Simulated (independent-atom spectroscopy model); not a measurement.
**Data sheet for GaPt₃ from an independent-atom model**

Density 18.422 g/cm³ (from a cell in the Crystallography Open Database); formula mass 655 g/mol; mass fractions Ga 10.6 %, Pt 89.4 %.

**Photoelectron survey.** Simulated without chemical shifts from Dirac-Slater cross sections, dipole angular factors and TPP-2M paths; analyser transmission is flat. The TPP-2M gap parameter is set to 0, which shortens the paths if the solid is an insulator. Listed are full shells bound by more than 14 eV, with kinetic energy above 150 eV and area above 1 % of the strongest (a doublet is listed only if both partners pass the cuts on binding and kinetic energy, and then whole if its stronger partner passes 1 %); Auger lines and the 2s levels of N, O and F are left out, and shallow levels are bands in real solids.

Conditions: photon energy 1486.7 eV, 45° between source and analyser.

| binding energy (eV) | assignment | relative intensity |
| --- | --- | --- |
| 18.7 | Ga 3d | 3.8 |
| 51.7 | Pt 5p3/2 | 10.1 |
| 65.3 | Pt 5p1/2 | 4.2 |
| 71.2 | Pt 4f7/2 | 89.2 |
| 74.5 | Pt 4f5/2 | 70.1 |
| 100.0 | Ga 3p3/2 | 6.7 |
| 101.7 | Pt 5s | 4.1 |
| 103.5 | Ga 3p1/2 | 3.5 |
| 159.5 | Ga 3s | 3.3 |
| 314.6 | Pt 4d5/2 | 100.0 |
| 331.6 | Pt 4d3/2 | 68.9 |
| 519.4 | Pt 4p3/2 | 43.5 |
| 609.1 | Pt 4p1/2 | 15.0 |
| 725.4 | Pt 4s | 11.5 |
| 1116.4 | Ga 2p3/2 | 28.2 |
| 1143.2 | Ga 2p1/2 | 14.0 |
| 1299.0 | Ga 2s | 5.2 |

**Electron-excited X-ray lines.** Line intensities are computed for a thin foil, without absorption or detector efficiency. Only a fixed set of main lines is modelled (Kα, Kβ; from Sc Lℓ, Lη, Lα, Lβ1-4,6,15, Lγ1-3; from Gd Mα and Mβ, which are rough), and Siegbahn partners within 80 eV are merged at their weighted mean. Lines under 0.5 % are left out.

Conditions: 80 keV beam, spectrum up to 20 keV.

| energy (keV) | assignment | relative intensity |
| --- | --- | --- |
| 0.957 | Ga Lℓ | 1.1 |
| 1.098 | Ga Lα1,2 | 21.3 |
| 1.125 | Ga Lβ1 | 9.7 |
| 1.193 | Ga Lβ3,4 | 1.2 |
| 2.050 | Pt Mα1,2 | 100.0 |
| 2.127 | Pt Mβ | 46.5 |
| 8.266 | Pt Lℓ | 2.6 |
| 9.243 | Ga Kα1,2 | 15.7 |
| 9.362 | Pt Lα2 | 5.3 |
| 9.443 | Pt Lα1 | 46.4 |
| 10.263 | Ga Kβ1,3 | 2.2 |
| 10.840 | Pt Lβ6 | 0.62 |
| 10.854 | Pt Lβ4 | 2.3 |
| 11.071 | Pt Lβ1 | 18.4 |
| 11.235 | Pt Lβ3 | 2.8 |
| 11.248 | Pt Lβ2,15 | 9.5 |
| 12.942 | Pt Lγ1 | 3.6 |
| 13.273 | Pt Lγ2 | 0.59 |
| 13.361 | Pt Lγ3 | 0.74 |

**Photon attenuation.** Computed as the mass-weighted sum of elemental attenuation coefficients from the Elam tables.

```
hν (keV)  μ/ρ (cm²/g)  half-value layer (mm)  photo (%)  coherent (%)  incoherent (%)
    2.93         1959               0.000192       99.5           0.5             0.0
      15        150.1                0.00251       98.0           1.9             0.0
      40        11.73                 0.0321       92.4           6.8             0.8
      80        7.897                 0.0476       95.3           3.3             1.3
     100        4.517                 0.0833       93.7           4.0             2.3
   122.1        2.782                  0.135       91.7           4.6             3.6
     150        1.629                  0.231       88.5           5.5             6.0
     188       0.9386                  0.401       83.7           6.3            10.0
     200       0.8122                  0.463       82.1           6.5            11.4
     302       0.3314                   1.14       67.6           7.5            24.9
```

**X-ray optical constants.** Computed refractive index n = 1 − δ + iβ (Henke tables, independent atoms, no near-edge structure). The attenuation length counts photoabsorption alone, and no critical angle is given where β exceeds 0.3 δ.

```
hν (eV)          δ          β  attenuation length (μm)  critical angle (°)
    277  9.038e-03  1.107e-02                   0.0322                   –
    391  6.754e-03  7.093e-03                   0.0356                   –
  392.4  6.736e-03  7.051e-03                   0.0357                   –
    437  6.077e-03  5.774e-03                   0.0391                   –
    593  4.336e-03  3.133e-03                   0.0531                   –
   6170  7.791e-05  1.044e-05                     1.53               0.715
 6403.8  7.228e-05  9.148e-06                     1.68               0.689
12398.4  1.840e-05  2.326e-06                     3.42               0.348
17479.3  9.976e-06  1.014e-06                     5.57               0.256
```

The total electron density is 4.49 per Å³.
